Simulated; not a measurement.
Relaxed Au (hcp, Mg type):

```
CELL_PARAMETERS angstrom
      5.67397     0.00000     0.00000
     -1.41849     2.45690     0.00000
      2.83698     0.00000     4.76197
ATOMIC_POSITIONS crystal
  Au 0.04167 0.66667 0.25000
  Au 0.54167 0.66667 0.25000
  Au 0.95833 0.33333 0.75000
  Au 0.45833 0.33333 0.75000
```

A phonon eigenvector at L = (0.5, 0.0, 0.5) is frozen into this cell: atom i moves by Q times the vector below, so Q is the largest atomic displacement, in Å. The cell is held. It is one choice among 2 degenerate patterns. (q is in reciprocal vectors of the primitive cell; the cell shown is doubled to hold the pattern.)

```tsv
atom	x	y	z
Au3	0.500	-0.866	0.000
Au4	-0.500	0.866	0.000
```

Atoms not listed stay in place.

These are LDA (plane waves to 420 eV, PAW, scalar-relativistic) values and carry that method's errors. k mesh 19×19×19 (Γ-centred), Fermi-Dirac smearing 0.05 eV. With partly filled bands, energies and forces of such displacements shift with the k mesh and the smearing. Au was relaxed with its symmetry unable to fall. Spin-orbit coupling is left out, though Au is heavy. The relaxation of Au began in Cmcm and ended in this group. This is one of several known forms of Au; the measured ambient cells at hand have space group No. 225.

At one point of the scan the forces (eV/Å) are:

```json
[
 {"atom": "Au1", "Fx": "-0.019", "Fy": "-0.011", "Fz": "0.000"},
 {"atom": "Au2", "Fx": "-0.019", "Fy": "-0.011", "Fz": "0.000"},
 {"atom": "Au3", "Fx": "0.277", "Fy": "-0.436", "Fz": "0.000"},
 {"atom": "Au4", "Fx": "-0.239", "Fy": "0.458", "Fz": "0.000"}
]
```

Which point is it?
A. Q = -0.047 Å
B. Q = -0.140 Å
C. Q = -0.187 Å
D. Q = -0.280 Å

B, Q = -0.140 Å

(For displaced atoms, the force is minus the slope of the energy, and its curvature is a force constant, which sets phonon frequencies.)
